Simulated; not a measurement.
RaS (WC-type structure)

The computed numbers are results of PBEsol, scalar-relativistic (no spin polarisation) in a plane-wave PAW code at 600 eV, 6×6×6 k-mesh, Gaussian smearing of 0.05 eV; PAW files: the program's generated set soft_2.

```yaml
crystal:
  lattice:
    - [4.41359, 0.00000, 0.00000]
    - [-2.20679, 3.82228, 0.00000]
    - [0.00000, 0.00000, 4.02665]
  atoms:
    - { symbol: Ra, position: [0.00000, 0.00000, 0.00000] }
    - { symbol: S, position: [0.66667, 0.33333, 0.50000] }
```

This is a trial structure: the heavier alkaline earths' oxides and chalcogenides take the rock-salt structure.

Question: Which orbitals make up the states within about 0.6 eV of the valence edge?

Answer: S 3p 95 % (shares among the projected shells); the gap is 1.89 eV. The projected shells catch only 18 % of the states at the conduction edge, which lie mostly on empty orbitals that aren't projected.

Density of states (tetrahedra, averaged over 0.3 eV; states/eV per cell of 2 atoms; energy in eV from the Fermi level; projections on Löwdin-orthogonalised atomic orbitals, summed over sites):

```
    E  total  S 3p  Ra 7s  Ra 6p  S 3s  Ra 6s
-3.70    0.0   0.0    0.0    0.0   0.0    0.0
-3.40    0.1   0.0    0.0    0.0   0.0    0.0
-3.10    0.3   0.2    0.1    0.0   0.0    0.0
-2.80    3.7   3.0    0.5    0.1   0.0    0.0
-2.50    2.4   2.0    0.2    0.1   0.0    0.0
-2.20    2.4   2.2    0.1    0.1   0.0    0.0
-1.90    2.9   2.6    0.0    0.1   0.0    0.0
-1.60    7.0   6.4    0.0    0.2   0.0    0.0
-1.30    1.1   1.0    0.0    0.0   0.0    0.0
-1.00    0.0   0.0    0.0    0.0   0.0    0.0
-0.70    0.0   0.0    0.0    0.0   0.0    0.0
-0.40    0.0   0.0    0.0    0.0   0.0    0.0
-0.10    0.0   0.0    0.0    0.0   0.0    0.0
 0.20    0.0   0.0    0.0    0.0   0.0    0.0
 0.50    0.0   0.0    0.0    0.0   0.0    0.0
 0.80    0.0   0.0    0.0    0.0   0.0    0.0
 1.10    0.0   0.0    0.0    0.0   0.0    0.0
 1.40    0.2   0.0    0.0    0.0   0.0    0.0
 1.70    0.8   0.0    0.1    0.0   0.0    0.0
 2.00    1.4   0.1    0.2    0.0   0.0    0.0
 2.30    2.5   0.1    0.7    0.0   0.0    0.0
 2.60    1.4   0.1    0.4    0.0   0.0    0.0
 2.90    0.8   0.0    0.2    0.0   0.0    0.0
 3.20    0.7   0.0    0.1    0.0   0.0    0.0
 3.50    1.4   0.1    0.1    0.0   0.0    0.0
 3.80    2.9   0.1    0.2    0.0   0.0    0.0
 4.10    2.6   0.1    0.3    0.0   0.0    0.0
 4.40    2.2   0.1    0.3    0.0   0.0    0.0
 4.70    2.7   0.1    0.3    0.0   0.0    0.0
 5.00    2.3   0.1    0.1    0.0   0.0    0.0
```

Formal charges Ra²⁺, S²⁻ balance and leave closed shells on every ion, so a band insulator is expected, and the gap is 1.89 eV.

Semilocal functionals underestimate band gaps, commonly by a third or more. No spin–orbit coupling, a notable omission for heavy elements.

Cost: the PBEsol single point behind this (2 atoms in its input) took 7.8 s on 4 threads of Arm Neoverse V2, with a peak memory of 0.56 GiB. Command: `dft run input.yaml --threads 4 --pin off --max-ram 4096MiB --backend cpu --events-out ev --progress --plain --runs-dir out`. The host was shared, so the time is rough. The program was a development build.
